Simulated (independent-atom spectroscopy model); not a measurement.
Simulated microprobe data: single-scattering Monte Carlo (8000 tracks, Dirac elastic cross sections, Joy-Luo stopping), k-ratios against notional pure-element standards, absorption on the way out, no fluorescence or Coster-Kronig feeding. H to Be give no line.

Problem. At 25 keV and take-off angle 40° a compound of density 3.609 g/cm³ gives the k-ratios Zr Lα 0.496, S Kα 0.285. It holds only these elements. What is its simplest formula?

Solution. The composition follows by iterating the matrix correction: ZrS₃, with mass fractions Zr 48.7 %, S 51.3 %. The matrix corrections, mass fraction over k-ratio, are Zr 0.98, S 1.80; the escaping fractions of the generated X-rays are Zr 0.71, S 0.43.

Run: 1.3 s of CPU time on 1 thread of Intel(R) Xeon(R) Processor @ 2.60GHz (shared host), peak memory 0.87 GiB. The time includes the standards where they had not yet been cached.
